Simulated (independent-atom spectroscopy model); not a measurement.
# SnH₅CN₂Cl₃: photoelectron survey

Material: SnH₅CN₂Cl₃, density 2.316 g/cm³ (from a DFT-relaxed cell). Simulated without chemical shifts from Dirac-Slater cross sections, dipole angular factors and TPP-2M paths; analyser transmission is flat. The TPP-2M gap parameter is set to 0, which shortens the paths if the solid is an insulator. Listed are full shells bound by more than 14 eV, with kinetic energy above 150 eV and area above 1 % of the strongest (a doublet is listed only if both partners pass the cuts on binding and kinetic energy, and then whole if its stronger partner passes 1 %); Auger lines and the 2s levels of N, O and F are left out, and shallow levels are bands in real solids.

Conditions: photon energy 1486.7 eV, 54.7° between source and analyser.

```
binding energy (eV)  assignment  relative intensity
               18.0       Cl 3s                 5.1
               23.9    Sn 4d5/2                14.6
               24.9    Sn 4d3/2                10.2
               83.6       Sn 4p                23.8
              137.1       Sn 4s                 6.9
              200.0    Cl 2p3/2                37.7
              202.0    Cl 2p1/2                19.3
              270.0       Cl 2s                41.0
              284.2        C 1s                 7.9
              401.6        N 1s                26.3
              484.9    Sn 3d5/2               100.0
              493.2    Sn 3d3/2                68.7
              714.6    Sn 3p3/2                53.4
              756.5    Sn 3p1/2                25.0
              884.7       Sn 3s                15.7
```

No peak is listed for H: its lines are not excited, lie outside the range or fall under the cut.
